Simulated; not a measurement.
# Data sheet: LaB$_{2}$ (DFT)

LaB$_{2}$:
```
CELL_PARAMETERS angstrom
     -1.98745     1.98745     3.44838
      1.98745    -1.98745     3.44838
      1.98745     1.98745    -3.44838
ATOMIC_POSITIONS crystal
  La 0.00000 0.00000 0.00000
  B  0.38776 0.38776 0.00000
  B  0.61224 0.61224 0.00000
```

Space group I4/mmm (No. 139), MoSi2 or CaC2 type; conventional cell a = b = 3.975 Å, c = 6.897 Å, α = β = γ = 90.00°.

Method: PBEsol (plane waves, PAW). Structure relaxed to zero pressure with the same functional. Other levels are named where they apply.

**Cell and energy**

- Volume per atom: 18.16 Å³
- Density: 4.89 g/cm³
- Formation energy from the elements (no fitted shifts): 539 meV/atom

**Electronic structure**

- Electronic character: metallic (no gap)
- Density of states at the Fermi level: 0.51 states/eV per atom (mean over ±0.08 eV)
- Gap with spin–orbit coupling: none (metallic)

**Mechanics**

* **Bulk modulus (Birch–Murnaghan fit)**: 67.5 GPa
* **Pressure derivative B′**: 3.4

**Phonons**

Highest zone-centre frequency: 1070 cm⁻¹
Zone-centre stability: no imaginary mode at Γ

The start of the workflow was typed in or built on a structure type; neither database checked (COD, Materials Project) lists it. Its standing as an ambient phase is unchecked. Symmetry was held in the PBEsol relaxation. Its formation energy is positive at this level, so the cell may be metastable or incomplete. As this level gives no gap, phonon frequencies hold no LO–TO term and depend on the k-mesh and smearing (Fermi–Dirac, 0.1 eV here). The references are the lowest solids computed at this level, not always the standard phases. Spin–orbit coupling is left out wherever it is not named.

Potentials: the earlier of the program's two PAW sets. The files were generated under PBE; for other functionals the program regenerates the frozen cores, and for LDA and PBEsol the local potential too.
